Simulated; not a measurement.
Relaxed CsSnBr3 (cubic perovskite):

```
CsSnBr3
1.0
    5.82884     0.00000     0.00000
    0.00000     5.82884     0.00000
    0.00000     0.00000     5.82884
Cs Sn Br
1 1 3
Direct
  0.00000   0.00000   0.00000
  0.50000   0.50000   0.50000
  0.00000   0.50000   0.50000
  0.50000   0.50000   0.00000
  0.50000   0.00000   0.50000
```

All values below come from r2SCAN (plane waves to 500 eV, PAW, scalar-relativistic). k mesh 5×5×5 (Γ-centred), Fermi-Dirac smearing 0.05 eV. On this mesh the relaxed cell isn't quite at rest: it carries a pressure of -0.1 GPa (compression positive) at the zero of the scan. CsSnBr3 was placed on the cubic-perovskite prototype, the phase that it takes near room temperature and above. CsSnBr3 was relaxed with its symmetry unable to fall.

One atom of the cell was then moved (with its periodic images), all else fixed, and the forces (eV/Å) came out as:

| atom | Fx | Fy | Fz |
|---|---|---|---|
| Cs1 | 0.018 | 0.000 | 0.018 |
| Sn2 | 0.087 | 0.000 | 0.087 |
| Br3 | 0.043 | 0.000 | -0.013 |
| Br4 | -0.013 | 0.000 | 0.043 |
| Br5 | -0.135 | 0.000 | -0.135 |

Problem. Which atom was moved, and by which vector (Å)?

Solution. Br5, by (0.24, 0.00, 0.24), 0.34 Å in all.

(For displaced atoms, the force is minus the slope of the energy, and its curvature is a force constant, which sets phonon frequencies.)
